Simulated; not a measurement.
A starting guess for Sn2Au:

```yaml
crystal:
  lattice:
    - [0.00000, 4.17954, 4.17954]
    - [4.17954, 0.00000, 4.17954]
    - [4.17954, 4.17954, 0.00000]
  atoms:
    - { symbol: Sn, position: [0.62500, 0.62500, 0.62500] }
    - { symbol: Sn, position: [0.12500, 0.62500, 0.62500] }
    - { symbol: Sn, position: [0.62500, 0.12500, 0.62500] }
    - { symbol: Sn, position: [0.62500, 0.62500, 0.12500] }
    - { symbol: Au, position: [0.25000, 0.25000, 0.25000] }
    - { symbol: Au, position: [0.00000, 0.00000, 0.00000] }
```

**Question.** What pressure does PBE in a plane-wave PAW code find here?

**Answer.** 5.7 GPa.

**Question.** Cell and atoms are relaxed under the start's symmetry. What changes?

**Answer.** The volume grows by 9.7 % and the energy changes by -39 meV/atom; space group Fd-3m. Structure at the end of this first relaxation, on a coarse k-mesh:
```yaml
crystal:
  lattice:
    - [0.00000, 4.31083, 4.31083]
    - [4.31083, 0.00000, 4.31083]
    - [4.31083, 4.31083, 0.00000]
  atoms:
    - { symbol: Sn, position: [0.62500, 0.62500, 0.62500] }
    - { symbol: Sn, position: [0.12500, 0.62500, 0.62500] }
    - { symbol: Sn, position: [0.62500, 0.12500, 0.62500] }
    - { symbol: Sn, position: [0.62500, 0.62500, 0.12500] }
    - { symbol: Au, position: [0.25000, 0.25000, 0.25000] }
    - { symbol: Au, position: [0.00000, 0.00000, 0.00000] }
```

A made-up cell: these elements were put on the sites of a structure type; neither database checked (COD, Materials Project) lists it. COD files the formula under space group No. 61, so this cell is another polymorph or a model. Its standing as an ambient phase is unchecked. The cell was relaxed with PBE under the symmetry of its start; whether a distortion lowers the energy is not shown. Spin–orbit coupling is left out wherever it is not named.

Potentials: the earlier of the program's two PAW sets.
